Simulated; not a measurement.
Here is the system:

ZrS$_{2}$:
```yaml
crystal:
  lattice:
    - [3.63504, 0.00000, 0.00000]
    - [-1.81752, 3.14804, 0.00000]
    - [0.00000, 0.00000, 5.71961]
  atoms:
    - { symbol: Zr, position: [0.00000, 0.00000, 0.00000] }
    - { symbol: S, position: [0.66667, 0.33333, 0.74470] }
    - { symbol: S, position: [0.33333, 0.66667, 0.25530] }
```

This is the PBE+D3(BJ)-relaxed structure.

Task: All from DFT-PBE+D3(BJ) with PAW potentials, unless another level is named. Predict the valence-band maximum.

Result: at Γ.

Task: Give the weight of the conduction-edge state by species (Voronoi cells).

Result: Zr 62 %, S 38 %.

Task: And the Z2 indices of the occupied bands with spin–orbit coupling?

Result: 0;(000).

Space group P-3m1 (CdI2 type). Symmetry was held in the PBE+D3(BJ) relaxation. No spin polarisation was allowed. Scalar-relativistic: spin–orbit coupling is off unless named, which matters more the heavier the elements.

Potentials: the later of the program's two PAW sets.
